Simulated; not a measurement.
CdS2: a bulk modulus from differences

The structure comes from a proposed guess, relaxed at this level; another structure or a mixture of phases may lie lower.

Method: DFT PBE, scalar-relativistic, plane waves, PAW. Plane waves to 420 eV, a 4×4×4 mesh through Γ for the 12-atom cell and 0.02 eV Gaussian smearing; no spin polarisation.

Space group Pa-3 (No. 205). a = 6.403 Å, b = 6.403 Å, c = 6.403 Å, α = 90.00°, β = 90.00°, γ = 90.00°
| atom | site | symmetry | x | y | z |
| --- | --- | --- | --- | --- | --- |
| Cd | 4a | .-3. | 0.0000 | 0.5000 | 0.5000 |
| S | 8c | .3. | 0.9055 | 0.0945 | 0.5945 |

The cell was set to several volumes, with shape and atoms relaxed at each where symmetry leaves them free. Pressure is positive in compression, and energies count from the lowest row.

```
row  V (Å³/atom)  P (GPa)  ΔE (meV/atom)  gap on mesh (eV)
  1       19.248    10.00           72.2              1.25
  2       19.904        ?              ?                 ?
  3       20.560     4.12           15.9              1.25
  4       21.217     1.88            3.7              1.24
  5       21.873     0.00            0.0              1.21
  6       22.529    -1.56            3.3              1.18
  7       23.185    -2.86           12.4              1.14
  8       24.060    -4.24           32.0              1.05
```

Problem. Find B = −V·ΔP/ΔV from rows 4 and 6 and from rows 1 and 3, and from the two its slope B′ and its value B0 at zero pressure.

Solution. Rows 4 and 6 give −(21.217 + 22.529)/2 × (-1.56 − (1.88))/(22.529 − 21.217) = 57.3 GPa at a mean pressure of 0.16 GPa. Rows 1 and 3 give −(19.248 + 20.560)/2 × (4.12 − (10.00))/(20.560 − 19.248) = 89.2 GPa at a mean pressure of 7.06 GPa. So B′ = (89.2 − 57.3)/(7.06 − (0.16)) = 4.62 and B0 = 57.3 − 4.62 × (0.16) = 56.6 GPa. A third-order Birch–Murnaghan fit to all the energies gives B0 = 56.8 GPa and B′ = 5.0.

Problem. Estimate the pressure and energy of row 2.

Solution. From row 5, V0 = 21.873 × (1 + (0.00)/56.6) = 21.873 Å³/atom. Murnaghan's form P = (B0/B′)·[(V0/V)^B′ − 1] gives (56.6/4.62) × [(21.873/19.904)^4.62 − 1] = 6.69 GPa; the computed pressure is 6.80 GPa, so the estimate is off by -0.11 GPa. The work of compression from row 3, with the mean of the two pressures, gives ΔE = 15.9 + (6.69 + 4.12)/2 × (20.560 − 19.904)/160.2 × 1000 = 38.0 meV/atom (1 eV/Å³ = 160.2 GPa); the computed value is 38.0 meV/atom.

Problem. Fit the gap against pressure through the other rows and estimate it at the computed pressure of row 2.

Solution. Over the 7 rows the mean pressure is 1.0486 GPa and the mean gap is 1.189 eV. The sums of products of deviations are S_xx = 141.4 and S_xy = 1.704, so the slope is 1.704/141.4 = 0.01205 (r = 0.80, rms misfit 0.04 eV). At 6.80 GPa the line gives 1.189 + (0.01205) × (6.80 − 1.0486) = 1.26 eV. The computed value is 1.26 eV, so the line is off by 0.00 eV, no more than the largest miss among the fitted rows (0.08 eV). The rows follow a line poorly: the gap bends, or the lowest transition changes along the series.

Kohn–Sham gaps at this level usually fall short of measured ones. All volumes keep the k mesh of the relaxed cell. A later test with randomly moved atoms came back to the same energy, though modes that don't fit the test's cell weren't probed.

Wall-clock times with 12 atoms in the input, where recorded: PBE cell relaxation (2 runs), 42 to 83 s each; PBE relaxation (7 runs), 56 to 78 s each. They ran on one thread of Intel Xeon at 2.5 GHz (Skylake/Cascade Lake). Launch command: `dft run input.yaml --threads 1 --pin off --max-ram 2560MiB --backend cpu --events-out ev --progress --plain --runs-dir out`. This isn't a like-for-like benchmark. The hosts were shared, and the program was a development build.
